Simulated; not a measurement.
Phonons of a relaxed structure of Pb by density-functional perturbation theory (low response-accuracy setting, no LO–TO term) at Γ and zone-boundary points with q components 0 or ½ of the primitive reciprocal vectors. Calculation: PBEsol (plane waves to 420 eV, PAW, scalar-relativistic). Γ-centred k-mesh 16×16×16, Fermi–Dirac smearing 0.05 eV. The values are rounded to 5 cm⁻¹; in metals and narrow-gap cells they move by 10 % and more with mesh and smearing.

```
CELL_PARAMETERS angstrom
      0.00000     2.46583     2.46583
      2.46583     0.00000     2.46583
      2.46583     2.46583     0.00000
ATOMIC_POSITIONS crystal
  Pb 0.00000 0.00000 0.00000
```

Space group Fm-3m (No. 225), fcc (Cu type).

Is this structure dynamically stable at those wavevectors?

No instability shows at these points (nothing beyond 15i cm⁻¹, the threshold used here). Other wavevectors were not sampled, so this does not prove stability.

Give the phonon wavenumbers.


```json
[
 {"q": "Γ", "wavenumbers (cm⁻¹; i marks imaginary)": "0 (×3)"},
 {"q": "L (½, 0, 0)", "wavenumbers (cm⁻¹; i marks imaginary)": "35 (×2), 75"},
 {"q": "X (½, ½, 0)", "wavenumbers (cm⁻¹; i marks imaginary)": "40 (×2), 70"}
]
```

No spin polarisation in the result.
